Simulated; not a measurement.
**Property card for ZrTa**

ZrTa (CsCl type, Pm-3m), a = b = c = 3.3966 Å, α = β = γ = 90.00°.

Space group Pm-3m (No. 221), CsCl type; conventional cell a = 3.397 Å, b = 3.397 Å, c = 3.397 Å, α = 90.00°, β = 90.00°, γ = 90.00°.

Method: PBEsol (plane waves, PAW). The cell and atoms are relaxed at this level. Other levels are named where they apply.

**Cell and energy**

| Item | Value |
|---|---|
| Volume per atom | 19.59 Å³ |
| Density | 11.53 g/cm³ |
| Formation energy from the elements (no fitted shifts) | 0.20 eV/atom |

**Electronic structure**

| Quantity | Value |
|---|---|
| Electronic character | metallic (no gap) |
| Density of states at the Fermi level | 2.2 states/eV per atom (mean over ±0.08 eV) |
| Gap with spin–orbit coupling | none (metallic) |

**Mechanics**

| Item | Value |
|---|---|
| Bulk modulus (Birch–Murnaghan fit) | 138 GPa |
| Pressure derivative B′ | 3.1 |
| Elastic constants (relaxed ions, GPa) | C11 = 162, C12 = 128, C44 = 40.4 |
| Mechanical stability | stable (all eigenvalues of C positive) |
| Hill bulk and shear moduli | 139 and 28.7 GPa |
| Young's modulus | 80.6 GPa |
| Poisson's ratio | 0.40 |
| Debye temperature from the elastic constants | 197 K |

**Phonons**

| Item | Result |
|---|---|
| Highest zone-centre frequency | 5.16 THz |
| Zone-centre stability | no imaginary mode at Γ |

The start of the workflow was typed in or built on a structure type; neither database checked (COD, Materials Project) lists it. Whether it is the stable phase at ambient conditions was not checked. The PBEsol relaxation kept the symmetry of its start. No spin polarisation was allowed. Its formation energy is positive at this level, so the cell may be metastable or incomplete. As this level gives no gap, shear constants depend on the k-mesh and smearing (Fermi–Dirac, 0.1 eV here). As this level gives no gap, phonon frequencies hold no LO–TO term and depend on the k-mesh and smearing (Fermi–Dirac, 0.1 eV here). The references are the lowest solids computed at this level, not always the standard phases. Scalar-relativistic: spin–orbit coupling is off unless named, which matters more the heavier the elements.

Potentials: the earlier of the program's two PAW sets. The files were generated under PBE; for other functionals the program regenerates the frozen cores, and for LDA and PBEsol the local potential too.
